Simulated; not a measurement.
Relaxed ZrSiO₄ (zircon type, space group I4_1/amd):

```yaml
crystal:
  lattice:
    - [-3.33879, 3.33879, 3.01197]
    - [3.33879, -3.33879, 3.01197]
    - [3.33879, 3.33879, -3.01197]
  atoms:
    - { symbol: O, position: [0.13587, 0.31965, 0.81621] }
    - { symbol: O, position: [0.61413, 0.93035, 0.68379] }
    - { symbol: O, position: [0.24656, 0.93035, 0.31621] }
    - { symbol: O, position: [0.50344, 0.31965, 0.18379] }
    - { symbol: O, position: [0.68035, 0.86413, 0.18379] }
    - { symbol: O, position: [0.06965, 0.75344, 0.68379] }
    - { symbol: O, position: [0.06965, 0.38587, 0.31621] }
    - { symbol: O, position: [0.68035, 0.49656, 0.81621] }
    - { symbol: Si, position: [0.50000, 0.50000, 0.00000] }
    - { symbol: Si, position: [0.25000, 0.75000, 0.50000] }
    - { symbol: Zr, position: [0.75000, 0.25000, 0.50000] }
    - { symbol: Zr, position: [0.00000, 0.00000, 0.00000] }
```

A phonon eigenvector at Γ is frozen into this cell: atom i moves by Q times the vector below, so Q is the largest atomic displacement, in Å. The cell is held.

```csv
atom,x,y,z
O1,-1.000,0.000,0.000
O2,-1.000,0.000,0.000
O3,1.000,0.000,0.000
O4,1.000,0.000,0.000
O5,0.000,1.000,0.000
O6,0.000,-1.000,0.000
O7,0.000,1.000,0.000
O8,0.000,-1.000,0.000
```

Atoms not listed stay in place.

Calculation: PBE (plane waves to 420 eV, PAW, scalar-relativistic). k mesh 6×6×6 (Γ-centred), Fermi-Dirac smearing 0.05 eV. The energy includes the smearing's −TS. The PAW data are the program's earlier set. ZrSiO4 is run without spin polarisation. ZrSiO4 was relaxed with its symmetry unable to fall. The zero of ΔE is the undisplaced structure.

Question: What ΔE (eV/cell) and −dE/dQ from forces (eV/Å) does the calculation give at Q (Å) = -0.120, -0.090, -0.030, 0.030, 0.060?

Answer: 
| Q (Å) | ΔE (eV/cell) | −dE/dQ from forces (eV/Å) |
|---|---|---|
| -0.120 | 0.514 | 8.615 |
| -0.090 | 0.288 | 6.428 |
| -0.030 | 0.032 | 2.130 |
| 0.030 | 0.032 | -2.130 |
| 0.060 | 0.128 | -4.269 |

(For displaced atoms, the force is minus the slope of the energy, and its curvature is a force constant, which sets phonon frequencies.)
